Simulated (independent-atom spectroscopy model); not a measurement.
## Photoelectron survey of GdTlSe₂

Material: GdTlSe₂, density 7.257 g/cm³ (from a DFT-relaxed cell). Peak areas are calculated for a homogeneous solid (computed cross sections, dipole angular factors, TPP-2M paths, tabulated binding energies of the elements, no chemical shifts). The TPP-2M gap parameter is set to 0, which shortens the paths if the solid is an insulator. At this photon energy non-dipole terms are ignored and TPP-2M is extrapolated. Listed are full shells bound by more than 14 eV, with kinetic energy above 150 eV and area above 1 % of the strongest (a doublet is listed only if both partners pass the cuts on binding and kinetic energy, and then whole if its stronger partner passes 1 %); Auger lines and the 2s levels of N, O and F are left out, and shallow levels are bands in real solids.

Conditions: photon energy 5414.7 eV, 54.7° between source and analyser.

```csv
binding energy (eV),assignment,relative intensity
20.0,Gd 5p,2.9
36.0,Gd 5s,1.2
54.6,Se 3d5/2,1.0
55.5,Se 3d3/2,0.71
73.5,Tl 5p3/2,5.2
94.6,Tl 5p1/2,2.8
117.8,Tl 4f7/2,5.5
122.2,Tl 4f5/2,4.4
136.0,Tl 5s,2.6
142.6,Gd 4d,13.9
160.7,Se 3p3/2,8.8
166.5,Se 3p1/2,4.8
229.6,Se 3s,9.4
271.0,Gd 4p3/2,12.6
286.0,Gd 4p1/2,7.0
378.6,Gd 4s,6.5
385.0,Tl 4d5/2,27.3
405.7,Tl 4d3/2,20.3
609.5,Tl 4p3/2,26.1
720.5,Tl 4p1/2,13.4
846.2,Tl 4s,10.5
1189.6,Gd 3d5/2,37.2
1221.9,Gd 3d3/2,27.0
1433.9,Se 2p3/2,54.2
1474.3,Se 2p1/2,29.2
1544.0,Gd 3p3/2,46.4
1652.0,Se 2s,45.0
1688.0,Gd 3p1/2,24.6
1881.0,Gd 3s,19.0
2389.0,Tl 3d5/2,100.0
2485.0,Tl 3d3/2,72.2
2957.0,Tl 3p3/2,62.7
3416.0,Tl 3p1/2,25.6
3704.0,Tl 3s,15.5
```

Problem. How do the shares of the listed intensity compare with the atomic fractions?

Solution. Tl: 52.9 % of the intensity, 25.0 % of the atoms; Gd: 26.6 % of the intensity, 25.0 % of the atoms; Se: 20.5 % of the intensity, 50.0 % of the atoms. Subshell cross sections and mean free paths differ from peak to peak.
